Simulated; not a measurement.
Si (space group Cmcm)

```
CELL_PARAMETERS angstrom
      1.91252    -5.34732     0.00000
      1.91252     5.34732     0.00000
      0.00000     0.00000    12.65255
ATOMIC_POSITIONS crystal
  Si 0.75700 0.24300 0.44512
  Si 0.24300 0.75700 0.55488
  Si 0.24300 0.75700 0.94512
  Si 0.75700 0.24300 0.05488
  Si 0.42878 0.57122 0.65718
  Si 0.57122 0.42878 0.34282
  Si 0.57122 0.42878 0.15718
  Si 0.42878 0.57122 0.84282
  Si 0.97119 0.02881 0.40937
  Si 0.02881 0.97119 0.59063
  Si 0.02881 0.97119 0.90937
  Si 0.97119 0.02881 0.09063
```

The slice is a (001) plane (indices of the conventional cell) through the point (0.029, 0.971, 0.591) (fractional), spanned by u = [110] and v = [1 -1 0] in vectors of this cell: u (3.83 Å) and v (10.69 Å, at 90° to u). It covers one period; positions are fractions (u, v).

Method: PBEsol (plane waves to 420 eV, PAW, scalar-relativistic). k mesh 7×7×2. Near the nuclei the fields are pseudised (PAW); where an atom keeps semicore shells as valence, they peak there. Si was relaxed with its symmetry unable to fall. This structure of Si comes from the Materials Project and wasn't matched to a measured cell, so whether it has been observed is unchecked; the measured ambient cells at hand have space group No. 227.

**Question.** Predict the map of the density of the highest valence band (whole band, smooth part) on the slice.

**Answer.** 
```
|113355442222445533|
|223333331111333333|
|000011223333221100|
|000000335555330000|
|000011337777331100|
|001122334444332211|
|001122332222332211|
|000022447777442200|
|000011559999551100|
|000011448888441100|
|001122333333332211|
|112244330000334422|
|223344552222554433|
|112233332222333322|
|332211110000111122|
|664411000000001144|
|775522000000002255|
|554433110000113344|
|223333110000113333|
|886633110000113366|
|997733000000003377|
|996622000000002266|
|333333110000113333|
|001144331111334411|
```
Scale: ten equal steps from 0.001 (start of '0') to 0.032 (end of '9'), in the order '0123456789'. Values: density of the highest valence band (whole band, smooth part) in e/Å³. The map has 9 points along u (two characters each, u = 0 at the left) and 24 along v (v = 0 in the bottom row).
